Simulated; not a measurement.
Question: Free-standing sheets of P, P-4m2 layer and SnC2, buckled pentagonal (penta-graphene)-type layer are relaxed with plane-wave PAW r²SCAN+D4, and their levels computed with HSE06. Aligned at the vacuum level, what band offsets and what type of junction result?

Answer: P: VBM -5.53, CBM -4.55 eV; SnC2: VBM -4.37, CBM -2.96 eV. Valence offset 1.16 eV (SnC2 higher), conduction offset 1.58 eV (P lower): type III (broken gap).

Natural alignment of Kohn–Sham levels: no interface dipole, strain or quasiparticle shift.

All cells were relaxed under the symmetry of their starts (and spin orders); stability against distortions was not tested throughout. Spin–orbit coupling is left out wherever it is not named. Constructed layers (a layer type filled with these elements): P, P-4m2 layer; SnC2, buckled pentagonal (penta-graphene)-type layer.

Potentials: the later of the program's two PAW sets.
